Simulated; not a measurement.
Zr in space group P6/mmm (No. 191; Zr on 1a, Zr on 2d) at seven volumes, PBE (plane waves, PAW), shape and atoms relaxed at each. One row is withheld.

```
V (Å³/atom)  P (GPa)
-----------  -------
21.035         10.59
21.728          6.57
22.422          3.07
23.115          0.00
23.809             ?
24.502         -5.01
25.195         -7.06
```

### Question
Fit the shown pressures and predict the withheld one.

### Answer
P = (3/2)B₀(x^(7/2) − x^(5/2))[1 + (3/4)(B′ − 4)(x − 1)] with x = (V₀/V)^(2/3). Least squares on the six rows gives V₀ = 23.116 Å³/atom, B₀ = 95.3 GPa, B′ = 3.49. At V = 23.809, x = 0.9805 and P = -2.67 GPa. The run itself gave -2.68 GPa.

This is a known high-pressure phase of the composition, computed here at zero pressure and temperature. The PBE relaxation kept the symmetry of its start; its stability against distortions is not shown here. The run is not spin-polarised.

Potentials: the earlier of the program's two PAW sets.
